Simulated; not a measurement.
AlN:
```yaml
crystal:
  lattice:
    - [0.00000, 2.03530, 2.03530]
    - [2.03530, 0.00000, 2.03530]
    - [2.03530, 2.03530, 0.00000]
  atoms:
    - { symbol: Al, position: [0.00000, 0.00000, 0.00000] }
    - { symbol: N, position: [0.50000, 0.50000, 0.50000] }
```

Relaxed with PBE.

### Question
Give charges and volumes of the independent atoms from Bader basins, PBE in a plane-wave PAW code.

### Answer


```tsv
atom	Bader charge (e)	Bader volume (Å³)
Al1	+2.49	3.4
N2	-2.49	13.4
```

Space group Fm-3m (rock salt). This is a known high-pressure phase of the composition, computed here at zero pressure and temperature. Symmetry was held in the PBE relaxation; phonons on a q-mesh show no instability. The volume moved by -32 % from the start of the relaxation.

Potentials: the later of the program's two PAW sets.
